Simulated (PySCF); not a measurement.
Data sheet of C4H4F2O2 (SMILES FC(F)=C1COCO1)

**Molecular properties.** Dipole moment: 1.67 D (PBE/def2-TZVP, PySCF) [1]. Dipole moment: 1.75 D (r2SCAN/def2-TZVP, PySCF) [1]. Highest occupied level: -5.21 eV (PBE/def2-TZVP, PySCF) [1]. Highest occupied level: -5.44 eV (r2SCAN/def2-TZVP, PySCF) [1]. Orbital gap: 5.06 eV (PBE/def2-TZVP, PySCF) [1]. Orbital gap: 5.53 eV (r2SCAN/def2-TZVP, PySCF) [1].

[1] gas phase, geometry B3LYP-D3(BJ)/def2-SVP.

Each value carries the errors of the level beside it; levels differ from row to row.
